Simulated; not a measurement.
Crystals of one structure type (rock salt), relaxed and computed with PBE (plane waves, PAW).

```tsv
crystal	a (Å)	ΔH_f (eV/atom)
SiC	4.055	0.53
ScC	4.680	-0.15
TiC	4.333	-0.83
ZrC	4.708	-0.86
NbC	4.485	-0.54
HfC	4.651	-0.92
TaC	4.475	-0.60
WC	4.380	0.30
```

Not the usual ambient phase: SiC, rock salt; WC, rock salt. Standing as an ambient phase not checked: ScC, rock salt. All cells were relaxed under the symmetry of their starts (and spin orders); stability against distortions was not tested throughout. Rows with no word on spin ran without spin polarisation. Scalar-relativistic: spin–orbit coupling is off unless named, which matters more the heavier the elements.

Potentials: the later of the program's two PAW sets.

Formation energies count from the lowest solids of the elements computed at the same level, not from gases.
